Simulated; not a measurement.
**Decision note: Optical anisotropy in uniaxial crystals**

A wave plate or polarising prism needs a large difference between the ordinary and extraordinary index, and a gap wide enough to pass the light. α-quartz SiO2 serves as the reference. Wavelength 1550 nm, with the indices taken from ε∞; only gaps 0.6 eV or more above the photon energy were drawn.

Computed with a plane-wave PAW program. ε∞ across c, ε∞ along c: PBEsol, linear response; gap: HSE06, on its own or a semilocal cell. Cells of the HSE06 gaps: the r²SCAN cell for KLuS2 (R-3m, hR4); the PBEsol cell for CuRhO2 (R-3m, hR4), NaYS2 (R-3m, hR4); its own cell for α-quartz SiO2.

Whether these are the forms stable at ambient conditions was not checked: KLuS2 (R-3m, hR4); CuRhO2 (R-3m, hR4); NaYS2 (R-3m, hR4). Spin–orbit coupling is left out unless named; in separate runs it moves the gap by KLuS2 (R-3m, hR4) −0.05 eV (r²SCAN); it moves the gap of CuRhO2 (R-3m, hR4), NaYS2 (R-3m, hR4) by under 0.05 eV.

Definitions used: n_o = √(ε∞ across c); n_e = √(ε∞ along c); Δn = n_e − n_o; zero-order plate = λ/(4|Δn|).

KLuS2 (R-3m, hR4) has ε∞ across c 5.619, ε∞ along c 4.220, gap 3.31 eV. That gives n_o = √5.619 = 2.3704; n_e = √4.220 = 2.0543; Δn = 2.0543 − 2.3704 = −0.3161; plate thickness: 1550 nm/(4 × |−0.3161|) = 1.2 μm.

CuRhO2 (R-3m, hR4) has ε∞ across c 12.52, ε∞ along c 11.14, gap 2.30 eV. That gives n_o = √12.52 = 3.5384; n_e = √11.14 = 3.3377; Δn = 3.3377 − 3.5384 = −0.2007; plate thickness: 1550 nm/(4 × |−0.2007|) = 1.9 μm.

α-quartz SiO2, the reference, has ε∞ across c 2.486, ε∞ along c 2.519, gap 7.69 eV. That gives n_o = √2.486 = 1.5767; n_e = √2.519 = 1.5871; Δn = 1.5871 − 1.5767 = 0.0104; plate thickness: 1550 nm/(4 × |0.0104|) = 37 μm.

NaYS2 (R-3m, hR4) has ε∞ across c 5.849, ε∞ along c 4.445, gap 3.22 eV. By the same steps, n_o 2.4185, n_e 2.1083, Δn −0.3102, plate thickness 1.2 μm.

In order of plate thickness, thinnest first: KLuS2 (R-3m, hR4) (1.2 ± 0.10) ≈ NaYS2 (R-3m, hR4) (1.2 ± 0.10), CuRhO2 (R-3m, hR4) (1.9 ± 0.19), α-quartz SiO2 (37 ± 20). The ± follows from allowances picked for this note (ε∞ across c 0.5 %, ε∞ along c 0.5 %, 8 % for the model), carried to first order and added in quadrature; ≈ joins neighbours closer than their two ± added in quadrature. On this figure 3 of 3 candidates do clearly better than the reference.

Positive uniaxial (n_e over n_o): α-quartz SiO2. Negative: KLuS2 (R-3m, hR4), CuRhO2 (R-3m, hR4), NaYS2 (R-3m, hR4).

Decision: KLuS2 (R-3m, hR4), NaYS2 (R-3m, hR4) cannot be told apart by plate thickness and share first place. This holds for the figure and assumptions above, and the caveats below decide whether it survives in a device.

ε∞ is the long-wavelength electronic value; dispersion raises indices towards the gap. A plate needs the c axis in its plane, while layered crystals cleave across c. Where several phases of a formula are at hand, those over 0.1 eV/atom above the lowest were not drawn (by r²SCAN where it compared them, else by the largest value; a layered or molecular lowest phase counts only with a dispersion term); other phases could lie lower still. Crystals of Pb, Bi, Tl or Hg, those whose gap spin–orbit coupling moves by over 0.3 eV, and those of Te, I or Sb with no such test at hand were not drawn. The rows are a sample and no shortlist: familiar crystals first, some related and some not, whatever their agreement with measurement; tables with many equal figures were not kept. Limits of the draw: |Δn| over 0.006; no unfamiliar magnets, and cubic perovskites only if shown or known to be stable. As a rule kept out of such tables: 4f compounds, open-shell compounds run without a Hubbard term, cells found unstable in the tests at hand, cells close to a higher symmetry, and runs set to a pressure or over 12 % in volume from the crystal's fullest run.
